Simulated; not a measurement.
ZnGeP2 (chalcopyrite, I-42d), DFT-r²SCAN with PAW potentials. The conduction-band minimum lies on the M–S line, 36 % of the way from M, with 4 equivalent valleys. Second derivatives d²E/dk² of the lowest band at one valley (eV·Å²), along Cartesian directions:

```
direction  d²E/dk²
---------  -------
[100]        28.42
[010]        7.988
[001]        27.31
[110]        18.21
[101]        27.79
[011]        17.65
```

Task: Find the principal effective masses, the density-of-states mass and the conductivity mass.

Result: Off-diagonal terms follow from H_xy = H[110] − (H_xx + H_yy)/2, and m*/mₑ = 7.620 eV·Å² over each eigenvalue: 0.27, 0.28, 0.95. One valley's DOS mass (m₁m₂m₃)^(1/3) = 0.41, conductivity mass 3/(Σ 1/mᵢ) = 0.36 mₑ.

Task: What effective density of states Nc follows at 300 K for parabolic valleys?

Result: Nc = 2.509e19 × 4 × (0.41)^(3/2) ≈ 2.6e19 cm⁻³.

The cell was relaxed with r²SCAN under the symmetry of its start; of distortions, only those at the zone centre were tested. Spin–orbit coupling is left out wherever it is not named.

Potentials: the later of the program's two PAW sets.

Edges and masses are those of Kohn–Sham bands, whose gap is no quasiparticle gap.
